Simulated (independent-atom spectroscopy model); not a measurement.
Calculated for a thin film: kinematic factor at the mean atomic weight, Rutherford cross section in the laboratory frame with L'Ecuyer screening, area = atoms × cross section. Energy loss, isotope splitting and nuclear resonances are left out, resolution is ideal, and atoms about as light as the ion give no peak. Conditions: 0.1 MeV ¹H ions, scattering angle 170°.

**Question.** Which composition gives this spectrum?

```csv
energy (keV),relative intensity
77.9,53.8
88.3,71.2
90.3,100.0
```

In this model the signal per atom, relative to the largest, is 0.179 for the peak at 77.9, 0.712 for the peak at 88.3, 1.00 for the peak at 90.3.

A. K₃S₂O₈
B. KSO₄
C. K₂SO₃
D. KSO₃

**Answer.** D. Assignments: 77.9 O, 88.3 S, 90.3 K. Intensity over signal per atom gives O 53.8/0.179 ≈ 300, S 71.2/0.712 ≈ 100, K 100.0/1.00 ≈ 100, in the ratio 3 : 1 : 1.
